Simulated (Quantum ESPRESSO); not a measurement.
Ga₂AsP has the trigonal space group R3m, hexagonal axes (No. 160), Pearson symbol hR4. Cell: a = b = 3.9248 Å, c = 19.2159 Å, α = β = 90.00°, γ = 120.00°. P on 3a has 4 Ga at 2.356–2.387 Å (tetrahedral). Ga1 on 3a is surrounded by 3 P at 2.387 Å and 1 As at 2.447 Å (tetrahedral). Ga2 on 3a has 1 P at 2.356 Å and 3 As at 2.421 Å (tetrahedral). As on 3a sees 4 Ga at 2.421–2.447 Å (tetrahedral). (Neighbours: up to the widest gap in distance over summed covalent radii, below 1.35, at either atom.)
(The calculation used a cell of 4 atoms; values per cell refer to that cell.)

Cell and atoms were relaxed with PBEsol from Materials Project entry mp-1224789, within its symmetry.

Q: What does norm-conserving PBE (stringent potentials; Quantum ESPRESSO, 114 Ry, scalar-relativistic) give for the electronic structure near the Fermi level?

A: The PBE gap is direct, 1.02 eV at Γ. Spin-orbit splittings are left out.

The structure is a Materials Project entry; no match was found in the copy of COD used, and its stability was not checked.
